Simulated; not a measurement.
With PBE in a plane-wave PAW code, LaGe2Ru2 in the tetragonal phase (I4/mmm; La on 2a, Ge on 4e, Ru on 4d) relaxes to a = 4.325 Å, c = 10.193 Å. Its formation energy from the elements is -0.66 eV/atom, with no fitted shifts.

Electronic character: metallic (no gap). Gap from PBE with spin–orbit coupling: none (metallic).

The bulk modulus is 114 GPa. The highest mode at Γ lies at 34.1 meV. Bader charges are La +1.51, Ge -0.19, Ru -0.56 e.

The workflow started from a Materials Project entry (that database holds measured and hypothetical structures alike); the Crystallography Open Database copy checked does not list it. Its standing as an ambient phase is unchecked. The cell was relaxed with PBE under the symmetry of its start; of distortions, only those at the zone centre were tested. The run is not spin-polarised. The references are the lowest solids computed at this level, not always the standard phases. Spin–orbit coupling is left out wherever it is not named.

Potentials: the later of the program's two PAW sets.
